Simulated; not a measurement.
The start is a relaxed BaS2 cell, doubled along one cell vector, shaken by Gaussian noise of σ = 0.08 Å a coordinate. A full variable-cell relaxation at zero pressure is run with PBE (plane waves to 420 eV, PAW, scalar-relativistic). The first steps use a coarse 6×5×3 k-mesh.

Input geometry:
```yaml
crystal:
  lattice:
    - [4.26745, 0.00000, 0.00000]
    - [0.00000, 2.64361, 4.07970]
    - [0.00000, -5.28722, 8.15941]
  atoms:
    - { symbol: Ba, position: [0.96757, 0.82251, 0.39611] }
    - { symbol: Ba, position: [0.01566, 0.79664, 0.89421] }
    - { symbol: S, position: [0.50327, 0.83500, 0.12870] }
    - { symbol: S, position: [0.53057, 0.83455, 0.62654] }
    - { symbol: S, position: [0.48623, 0.26100, 0.42867] }
    - { symbol: S, position: [0.49500, 0.26814, 0.92677] }
```

- Relative to the parent: It returns to the parent structure, Amm2 (No. 38)
- Shortest distances (start → end): The closest pairs of elements (up to four, under 3.6 Å), start → end: S–S 2.19 → 2.13 Å; Ba–S 2.93 → 3.20 Å
- Optimiser moves: 6

Final values are on a 8×8×8 k-mesh of the relaxed cell. The relaxed cell holds bonded S–S pairs (2.13 Å). No spin polarisation in the result.

The relaxed structure here is a generated cell of BaS2: the first start was made by a random draw of sites in a space group, and the end was not matched to a known phase here, so it may be hypothetical.
